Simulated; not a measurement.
NbAs (CsCl type), relaxed with PBE (plane waves, PAW): a = 3.2173 Å, b = 3.2173 Å, c = 3.2173 Å, α = 90.00°, β = 90.00°, γ = 90.00°.

| Item | Result |
|---|---|
| ΔH_f (eV/atom) | -0.43 |
| B₀ by P(V) fit (GPa) | 165 |

Problem. The same phase is relaxed and computed with PBEsol in the same code. What are the cell and these values now?

Solution. a = 3.180 Å, b = 3.180 Å, c = 3.180 Å, α = 90.00°, β = 90.00°, γ = 90.00°.

- ΔH_f (eV/atom) = -0.51
- B₀ by P(V) fit (GPa) = 182

Constructed cells (a structure type filled with these elements, in neither database checked): NbAs, CsCl type. All cells were relaxed under the symmetry of their starts (and spin orders); stability against distortions was not tested throughout. Named crystals with no word on spin ran without spin polarisation. Scalar-relativistic: spin–orbit coupling is off unless named, which matters more the heavier the elements.

Potentials: the earlier of the program's two PAW sets. The files were generated under PBE; for other functionals the program regenerates the frozen cores, and for LDA and PBEsol the local potential too.

The program is a plane-wave DFT code.

Formation energies count from the lowest solids of the elements computed at the same level, not from gases.
